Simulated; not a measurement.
The following input was run with an electronic-structure code.

```yaml
crystal:
  lattice:
    - [7.200830398, 0.0, 0.0]
    - [0.0, 4.417534983, 0.0]
    - [0.0, 0.0, 8.1058357671]
  atoms:
    - { symbol: Zr, position: [0.00055722, 0.75, 0.80687979], spin: -0.3 }
    - { symbol: Zr, position: [0.99944278, 0.25, 0.19312021], spin: -0.3 }
    - { symbol: Zr, position: [0.50055722, 0.75, 0.69312021], spin: -0.3 }
    - { symbol: Zr, position: [0.49944278, 0.25, 0.30687979], spin: -0.3 }
    - { symbol: Cr, position: [0.68127175, 0.25, 0.91044916], spin: 3.01 }
    - { symbol: Cr, position: [0.31872825, 0.75, 0.08955084], spin: 3.01 }
    - { symbol: Cr, position: [0.18127175, 0.25, 0.58955084], spin: 3.01 }
    - { symbol: Cr, position: [0.81872825, 0.75, 0.41044916], spin: 3.01 }
    - { symbol: Sb, position: [0.79443413, 0.25, 0.59202967] }
    - { symbol: Sb, position: [0.20556587, 0.75, 0.40797033] }
    - { symbol: Sb, position: [0.29443413, 0.25, 0.90797033] }
    - { symbol: Sb, position: [0.70556587, 0.75, 0.09202967] }
basis:
  ecutwfc: 420
kpoints:
  mp_grid: { grid: [6, 8, 6] }
hamiltonian:
  xc: pbesol
scf:
  occupations: { method: gaussian, width: 0.1 }
output:
  forces: true
  stress: true
  eigenvalues: true
  populations: true
magnetization:
  spin_polarized: true
```

Launched with
```bash
dft run input.yaml --threads 2 --pin off --max-ram 3584MiB --backend cpu --events-out ev --progress --plain --runs-dir out
```

Computed with an electronic-structure code, DFT PBEsol, scalar-relativistic, plane waves, PAW.

Part of what the program printed, abridged (iterations and final results):

```
SCF iter   1: F=—  HF=-55547.975803 eV  |F-HF|=—  |Δ(HF+E_count)|=         —  Δρ=7.29e-2 (↑7.29e-2 ↓2.58e-2) dr2=2.57e1  dr2_m=1.68e0  M=7.921 μB ∫|m|=10.183 μB  β_m=0.30  ethr=3.10e-3  ⟨swp⟩=6.0  Hψ=60321  notcnv=0
Mixer restart at iter 1: flushing history
spin=Collinear: Kerker preconditioning applied to the charge; magnetization (m = ρ↑ − ρ↓) channel mixes plain (no charge-response kernel on spin).
SCF iter   2: F=—  HF=-55545.253674 eV  |F-HF|=—  |Δ(HF+E_count)|=    2.72e0  Δρ=1.77e-2 (↑1.72e-2 ↓1.77e-2) dr2=3.60e0  dr2_m=3.35e-2  M=9.367 μB ∫|m|=11.759 μB  β_m=0.35  ethr=3.10e-3  ⟨swp⟩=2.7  Hψ=34160  notcnv=0  defer=2326
SCF iter   3: F=—  HF=-55544.453327 eV  |F-HF|=—  |Δ(HF+E_count)|=   8.00e-1  Δρ=1.36e-2 (↑1.36e-2 ↓1.35e-2) dr2=6.56e-1  dr2_m=2.64e-1  M=10.125 μB ∫|m|=12.856 μB  β_m=0.68  ethr=2.19e-3  ⟨swp⟩=2.1  Hψ=21983  notcnv=0  defer=2249
SCF iter   4: F=—  HF=-55544.325402 eV  |F-HF|=—  |Δ(HF+E_count)|=   1.28e-1  Δρ=7.87e-3 (↑7.87e-3 ↓1.49e-3) dr2=1.97e-1  dr2_m=3.18e-2  M=10.586 μB ∫|m|=14.024 μB  β_m=0.71  ethr=4.00e-4  ⟨swp⟩=2.5  Hψ=29280  notcnv=0  defer=2213
SCF iter   5: F=—  HF=-55544.347040 eV  |F-HF|=—  |Δ(HF+E_count)|=   2.16e-2  Δρ=1.68e-3 (↑1.68e-3 ↓6.01e-4) dr2=1.34e-2  dr2_m=1.65e-3  M=10.489 μB ∫|m|=13.983 μB  β_m=0.85  ethr=1.20e-4  ⟨swp⟩=2.0  Hψ=22886  notcnv=0  defer=2196
SCF iter   6: F=—  HF=-55544.347044 eV  |F-HF|=—  |Δ(HF+E_count)|=   3.47e-6  Δρ=3.32e-4 (↑2.22e-4 ↓3.32e-4) dr2=7.13e-4  dr2_m=1.81e-5  M=10.478 μB ∫|m|=14.021 μB  β_m=0.93  ethr=8.18e-6  ⟨swp⟩=2.0  Hψ=22095  notcnv=0  defer=2196
SCF iter   7: F=—  HF=-55544.347610 eV  |F-HF|=—  |Δ(HF+E_count)|=   5.67e-4  Δρ=2.25e-4 (↑2.25e-4 ↓1.41e-4) dr2=4.43e-4  dr2_m=5.85e-6  M=10.482 μB ∫|m|=14.034 μB  β_m=0.96  ethr=4.35e-7  ⟨swp⟩=2.4  Hψ=24421  notcnv=0  defer=2196
SCF iter   8: F=—  HF=-55544.347667 eV  |F-HF|=—  |Δ(HF+E_count)|=   5.73e-5  Δρ=4.29e-5 (↑4.29e-5 ↓2.97e-5) dr2=3.61e-6  dr2_m=2.46e-6  M=10.487 μB ∫|m|=14.042 μB  β_m=0.98  ethr=2.70e-7  ⟨swp⟩=2.0  Hψ=21356  notcnv=0  defer=2196
SCF iter   9: F=—  HF=-55544.347671 eV  |F-HF|=—  |Δ(HF+E_count)|=   3.01e-6  Δρ=1.80e-5 (↑1.80e-5 ↓5.70e-6) dr2=1.79e-6  dr2_m=1.47e-7  M=10.487 μB ∫|m|=14.044 μB  β_m=0.99  ethr=2.20e-9  ⟨swp⟩=2.5  Hψ=31016  notcnv=0  defer=2196
SCF iter  10: F=—  HF=-55544.347671 eV  |F-HF|=—  |Δ(HF+E_count)|=   2.07e-7  Δρ=2.98e-6 (↑2.98e-6 ↓2.21e-6) dr2=5.59e-8  dr2_m=2.18e-9  M=10.486 μB ∫|m|=14.043 μB  β_m=1.00  ethr=1.09e-9  ⟨swp⟩=2.0  Hψ=21415  notcnv=0  defer=2196
SCF iter  11: F=-55544.347671 eV  HF=-55544.347671 eV  |F-HF|=2.68e-8  |Δ(HF+E_count)|=   3.32e-9  Δρ=2.51e-6 (↑2.51e-6 ↓6.63e-7) dr2=2.99e-8  dr2_m=2.41e-9  M=10.486 μB ∫|m|=14.043 μB  ethr=3.41e-11  ⟨swp⟩=8.2  Hψ=70927  notcnv=0
SCF 1 converged in 11 iterations: F = -55544.347671 eV  dr2 = 2.99e-8
WARN: an SCF from ferrimagnetic starting moments (-0.30, -0.30, -0.30, -0.30, -3.01, 3.01, -3.01, 3.01, 0.00, 0.00, 0.00, 0.00 Bohr magnetons, atom by atom) was not made, by what the run has read of turns of its moments that order reads lower: the deck asks for what bars it, or types moments that do (magnetization.spin_polarized, in the input reference, names some of the keys), or the run goes by scf.lower_state_search: light, the default, which as a rule tries one only behind a close that has lost an order of both signs, or on which an open d or half-filled 4f shell of a PAW file has lost a moment that was set nearer to Hund's than to what is left; or, under a Hubbard U, one that names an f ...
SCF converged after 11 iterations
Magnetization: 10.4863 μB (87.2431 up, 76.7569 down)
Absolute magnetization: 14.0545 μB (∫|ρ↑−ρ↓|, with the PAW one-centre terms)
Spin contamination: 1.3437 ħ² per cell (⟨S²⟩ above its minimum at these occupations)
Per-site moments (μB) at R_I (Å): [(-0.28476239, 1.28309195), (-0.28476239, 1.28309195), (-0.28476239, 1.28309195), (-0.28476239, 1.28309195), (2.72535675, 1.09725265), (2.72535675, 1.09725265), (2.72535675, 1.09725265), (2.72535675, 1.09725265), (-0.02138566, 1.09725265), (-0.02138566, 1.09725265), (-0.02138566, 1.09725265), (-0.02138566, 1.09725265)]
Free energy (F): -55544.347671 eV
Harris-Foulkes:  -55544.347671 eV  (|F-HF|=2.68e-8)
Internal energy: -55544.296049 eV  (E = F + TS)
E sigma→0 (E₀):  -55544.321860 eV
Entropy (-TS):   -0.051622 eV (-4.302 meV/atom)
Fermi energy:    13.398565 eV
--- Per-component energies (eV) ---
  E_band       = -1799.846833
  E_kinetic    = 3519.351792
  E_local      = -15029.502557  (includes V_loc(G=0)·N_el)
  E_nonlocal   = 2130.469138
  E_hartree    = 6361.272771
  E_xc         = -1736.107500
  E_vxc        = -1845.220036  (∫ρ·V_xc dr)
  E_paw        = -34292.558809  (= ΣΔE_a)
  E_vpaw       = -3297.473596  (= ΣTr[D̂ρ^β])
  E_aug_tail   = 0.001534  (compensation charges beyond the density's cutoff)
  E_ewald      = -16499.852726
  E_core_change = 2.630308  (= ΣΔE_core)
  E_smearing   = -0.051622  (= −TS)
--- Forces (eV/Å), atoms counted from 1 ---
  atom   1  Zr    -0.12848473     0.00000000    -0.02430463
  atom   2  Zr     0.12848473     0.00000000     0.02430463
  atom   3  Zr    -0.12848473     0.00000000     0.02430463
  atom   4  Zr     0.12848473     0.00000000    -0.02430463
  atom   5  Cr    -0.12615399     0.00000000     0.06067014
  atom   6  Cr     0.12615399     0.00000000    -0.06067014
  atom   7  Cr    -0.12615399     0.00000000    -0.06067014
  atom   8  Cr     0.12615399     0.00000000     0.06067014
  atom   9  Sb    -0.27690024     0.00000000     0.35563591
  atom  10  Sb     0.27690024     0.00000000    -0.35563591
  atom  11  Sb    -0.27690024     0.00000000    -0.35563591
  atom  12  Sb     0.27690024     0.00000000     0.35563591
--- Stress (GPa, compression-positive) ---
      -14.045559       0.000000       0.000000
        0.000000     -11.942728       0.000000
        0.000000       0.000000      -9.309233
  P = ⅓ Tr σ = -11.7658 GPa (-117.658 kbar)
--- Band table (eV; the first three rows and the last of 160) ---
  k-point 0 ↑: bands = ["-58.8289", "-58.8289", "-58.8285", "-58.8285", "-35.9439", "-35.9395", "-35.9371", "-35.9325", "-30.3681", "-30.3676", "-30.3633", "-30.3632", "-30.3074", "-30.3073", "-30.3048", "-30.3046", "-30.3005", "-30.3004", "-30.3004", "-30.3004", "-15.5534", "-15.5522", "-15.5495", "-15.5490", "-15.5488", "-15.5474", "-15.5473", "-15.5470", "-15.5413", "-15.5410", "-15.5408", "-15.5400", "-15.5398", "-15.5396", "-15.5347", "-15.5330", "-15.5323", "-15.5320", "-15.5300", "-15.5246", "-14.0136", "-14.0038", "-13.9710", "-13.9518", "-13.9488", "-13.9456", "-13.9356", "-13.9304", "-13.9131", "-13.8835", "-13.8651", "-13.8629", "2.1755", "3.2420", "3.5041", "3.5751", "7.8047", "8 ...
  k-point 1 ↑: bands = ["-58.8289", "-58.8289", "-58.8285", "-58.8285", "-35.9437", "-35.9402", "-35.9364", "-35.9327", "-30.3681", "-30.3676", "-30.3633", "-30.3632", "-30.3074", "-30.3073", "-30.3048", "-30.3046", "-30.3005", "-30.3005", "-30.3004", "-30.3004", "-15.5534", "-15.5523", "-15.5495", "-15.5488", "-15.5487", "-15.5478", "-15.5474", "-15.5470", "-15.5412", "-15.5408", "-15.5404", "-15.5402", "-15.5397", "-15.5393", "-15.5351", "-15.5334", "-15.5329", "-15.5324", "-15.5288", "-15.5248", "-14.0128", "-14.0042", "-13.9701", "-13.9528", "-13.9508", "-13.9421", "-13.9375", "-13.9309", "-13.9102", "-13.8853", "-13.8652", "-13.8634", "2.2255", "3.1052", "3.5630", "3.5830", "7.8195", "8 ...
  k-point 2 ↑: bands = ["-58.8289", "-58.8289", "-58.8285", "-58.8285", "-35.9432", "-35.9413", "-35.9352", "-35.9333", "-30.3680", "-30.3677", "-30.3633", "-30.3632", "-30.3074", "-30.3073", "-30.3048", "-30.3046", "-30.3005", "-30.3005", "-30.3004", "-30.3004", "-15.5532", "-15.5526", "-15.5493", "-15.5484", "-15.5484", "-15.5482", "-15.5477", "-15.5472", "-15.5412", "-15.5405", "-15.5399", "-15.5396", "-15.5396", "-15.5385", "-15.5360", "-15.5356", "-15.5327", "-15.5325", "-15.5273", "-15.5253", "-14.0106", "-14.0056", "-13.9673", "-13.9581", "-13.9483", "-13.9413", "-13.9380", "-13.9323", "-13.9038", "-13.8900", "-13.8654", "-13.8645", "2.3695", "2.8517", "3.6025", "3.6140", "7.9507", "8 ...
  k-point 79 ↓: bands = ["-56.0512", "-56.0512", "-56.0512", "-56.0512", "-36.1043", "-36.1043", "-36.1043", "-36.1043", "-27.6547", "-27.6547", "-27.6547", "-27.6547", "-27.5561", "-27.5561", "-27.5561", "-27.5561", "-27.5383", "-27.5383", "-27.5383", "-27.5383", "-15.5607", "-15.5607", "-15.5607", "-15.5607", "-15.5514", "-15.5514", "-15.5514", "-15.5514", "-15.5493", "-15.5493", "-15.5493", "-15.5493", "-15.5408", "-15.5408", "-15.5408", "-15.5408", "-15.5389", "-15.5389", "-15.5389", "-15.5389", "-14.1724", "-14.1724", "-14.1724", "-14.1724", "-14.1546", "-14.1546", "-14.1546", "-14.1546", "-14.0923", "-14.0923", "-14.0923", "-14.0923", "3.5572", "3.5572", "3.5572", "3.5572", "8.2402", " ...
--- Löwdin populations: 12 sites ---
  site symbol q [e]    m [muB]
     0     Zr     11.7378    -0.4643
     1     Zr     11.7378    -0.4643
     2     Zr     11.7378    -0.4643
     3     Zr     11.7378    -0.4643
     4     Cr     13.7999     3.0991
     5     Cr     13.7999     3.0991
     6     Cr     13.7999     3.0991
     7     Cr     13.7999     3.0991
     8     Sb     15.2051    -0.0270
     9     Sb     15.2051    -0.0270
    10     Sb     15.2051    -0.0270
    11     Sb     15.2051    -0.0270
  spilling = 0.006273 (of n_electrons = 164.000000)
```

The run converged.

It took 2.7 min on 2 threads of Intel(R) Xeon(R) Platinum 8488C (Sapphire Rapids), on a shared host, peak memory 2.8 GiB.

The state reached may not be the lowest one. Spin-orbit coupling is left out, which matters for the bands of heavy elements. The program reads another magnetic order as possibly lower. 